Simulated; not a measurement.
Relaxed FeS2 (marcasite type, space group Pnnm):

```
FeS2
1.0
    4.43883     0.00000     0.00000
    0.00000     5.40951     0.00000
    0.00000     0.00000     3.38961
Fe S
2 4
Direct
  0.00000   0.00000   0.00000
  0.50000   0.50000   0.50000
  0.20628   0.37518   0.00000
  0.70628   0.12482   0.50000
  0.29372   0.87518   0.50000
  0.79372   0.62482   0.00000
```

Level of theory: PBE (plane waves to 420 eV, PAW, scalar-relativistic). k mesh 6×5×8 (Γ-centred), Fermi-Dirac smearing 0.05 eV. FeS2 is run without spin polarisation. FeS2 was relaxed with its symmetry unable to fall. Relaxed FeS2 has the space group of a phase filed in the COD or a table of measured cells, and wasn't matched to it further.

One atom of the cell was then moved (with its periodic images), all else fixed, and the forces (eV/Å) came out as:

```tsv
atom	Fx	Fy	Fz
Fe1	-0.436	0.017	0.000
Fe2	-0.188	0.081	0.000
S3	0.083	0.013	0.000
S4	-0.350	0.143	0.000
S5	1.143	-0.212	0.000
S6	-0.252	-0.041	0.000
```

Task: Which atom was moved, and by which vector (Å)?

Result: S5, by (-0.09, 0.00, 0.00), 0.09 Å in all.

(For displaced atoms, the force is minus the slope of the energy, and its curvature is a force constant, which sets phonon frequencies.)
